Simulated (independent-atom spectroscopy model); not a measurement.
## X-ray reflectivity of Rh / CoSi₂ / SiO₂

Simulated: specular X-ray reflectivity by Parratt recursion with Névot-Croce roughness and Henke factors; no beam divergence or background; θ is the grazing angle of incidence, not 2θ. Photon energy 10000 eV; layers from the top.

| layer | density (g/cm³) | thickness (nm) | roughness of its top (nm) |
| --- | --- | --- | --- |
| Rh | 11.03 | 11.4 | 0.82 |
| CoSi₂ | 4.94 | 5.55 | 0.16 |
| SiO₂ | 2.2 | substrate | 0.12 |

(θ (°), log₁₀ R): (0.100, -0.01), (0.150, -0.02), (0.200, -0.04), (0.250, -0.05), (0.300, -0.09), (0.350, -0.22), (0.400, -0.63), (0.450, -1.38), (0.500, -2.18), (0.550, -1.70), (0.600, -1.64), (0.650, -2.00), (0.700, -3.24), (0.750, -2.90), (0.800, -2.47), (0.850, -2.60), (0.900, -3.08), (0.950, -3.88), (1.000, -4.64), (1.050, -4.42), (1.100, -3.68), (1.150, -3.40), (1.200, -3.44), (1.250, -3.73), (1.300, -3.97), (1.350, -3.84), (1.400, -3.79), (1.450, -3.96), (1.500, -4.36), (1.550, -4.93), (1.600, -5.37), (1.650, -5.27), (1.700, -4.86), (1.750, -4.59), (1.800, -4.48), (1.850, -4.46), (1.900, -4.48), (1.950, -4.50), (2.000, -4.55), (2.050, -4.68), (2.100, -4.89), (2.150, -5.18), (2.200, -5.54), (2.250, -5.85), (2.300, -5.73), (2.350, -5.44), (2.400, -5.23), (2.450, -5.11), (2.500, -5.04), (2.550, -5.03)

The reflectivity stays below one half from 0.4° on. Away from its ends the grid shows 6 minima deeper than 0.02 in log₁₀ R, and log₁₀ R is -5.0 at 2.55°.
